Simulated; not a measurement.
Data sheet: OsC (DFT)

OsC:
```
CELL_PARAMETERS angstrom
      2.91681     0.00000     0.00000
     -1.45840     2.52603     0.00000
      0.00000     0.00000     2.70616
ATOMIC_POSITIONS crystal
  Os 0.00000 0.00000 0.00000
  C  0.66667 0.33333 0.50000
```

Space group P-6m2 (No. 187); conventional cell a = b = 2.9168 Å, c = 2.7062 Å, α = β = 90.00°, γ = 120.00°.

Method: PBEsol (plane waves, PAW). Structure relaxed to zero pressure with the same functional. Other levels are named where they apply.

**Cell and energy**

```
Item                                                          Value
-----------------------------------------------------  ------------
Volume per atom                                             9.97 Å³
Density                                                 16.84 g/cm³
Formation energy from the elements (no fitted shifts)  0.83 eV/atom
```

**Electronic structure**

```
Quantity                                                                    Result
------------------------------------  --------------------------------------------
Electronic character                                             metallic (no gap)
Density of states at the Fermi level  0.50 states/eV per atom (mean over ±0.08 eV)
Gap with spin–orbit coupling                                       none (metallic)
```

**Mechanics**

```
Quantity                                                                                      Result
--------------------------------------------  ------------------------------------------------------
Bulk modulus (Birch–Murnaghan fit)                                                           407 GPa
Pressure derivative B′                                                                           4.4
Elastic constants (relaxed ions, GPa)         C11 = 473, C12 = 408, C13 = 275, C33 = 909, C44 = 99.4
Mechanical stability                                          stable (all eigenvalues of C positive)
Hill bulk and shear moduli                                                          413 and 82.3 GPa
Young's modulus                                                                              231 GPa
Poisson's ratio                                                                                 0.41
Debye temperature from the elastic constants                                                   346 K
```

**Phonons**

```
Item                                           Result
-----------------------------  ----------------------
Highest zone-centre frequency                573 cm⁻¹
Zone-centre stability          no imaginary mode at Γ
```

The cell is a constructed one: a structure type filled with these elements; neither database checked (COD, Materials Project) lists it. Its standing as an ambient phase is unchecked. The PBEsol relaxation kept the symmetry of its start. No spin polarisation was allowed. As this level gives no gap, shear constants depend on the k-mesh and smearing (Fermi–Dirac, 0.1 eV here). As this level gives no gap, phonon frequencies hold no LO–TO term and depend on the k-mesh and smearing (Fermi–Dirac, 0.1 eV here). On the denser mesh and wider smearing of the elastic run this cell carries a stress of 0.9 GPa. The references are the lowest solids computed at this level, not always the standard phases. Spin–orbit coupling is left out wherever it is not named.

Potentials: the earlier of the program's two PAW sets. The files were generated under PBE; for other functionals the program regenerates the frozen cores, and for LDA and PBEsol the local potential too.
